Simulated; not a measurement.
An input:

Input:
```yaml
crystal:
  lattice:
    - [-2.382972726, 2.382972726, 8.3450719022]
    - [2.382972726, -2.382972726, 8.3450719022]
    - [2.382972726, 2.382972726, -8.3450719022]
  atoms:
    - { symbol: Ca, position: [0.1749404117, 0.1749404117, 0.0] }
    - { symbol: Ca, position: [0.8250595883, 0.8250595883, 0.0] }
    - { symbol: Ca, position: [0.0, 0.5, 0.5] }
    - { symbol: Ca, position: [0.5, 0.0, 0.5] }
    - { symbol: Sb, position: [0.3644193329, 0.3644193329, 0.0] }
    - { symbol: Sb, position: [0.6355806671, 0.6355806671, 0.0] }
kpoints:
  mp_grid: { grid: [8, 8, 8] }
hamiltonian:
  xc: r2scan
  pseudopotentials: { kind: paw }
scf:
  occupations: { method: gaussian, width: 0.01 }
relax:
  f_tol: 0.01
  max_steps: 60
  cell: { stress_tol: 0.008 }
output: { eigenvalues: true }
```

How many symmetry operations and irreducible k-points will the run report?

16 operations, 59 of 512 k-points.

With a cutoff of 500 eV, how many plane waves at Γ?

4863.

It took around 4 core-minutes (rough) on shared server cores.

Space group I4/mmm. The workflow started from a Materials Project entry (that database holds measured and hypothetical structures alike); the Crystallography Open Database copy checked does not list it. COD files the formula under space group No. 107 (I4mm), a subgroup of I4/mmm, so the two entries may describe the same structure. Its standing as an ambient phase is unchecked. The cell was relaxed with r²SCAN under the symmetry of its start; its stability against distortions is not shown here. Scalar-relativistic: spin–orbit coupling is off unless named, which matters more the heavier the elements.

Potentials: the later of the program's two PAW sets.

The program is a plane-wave DFT code.
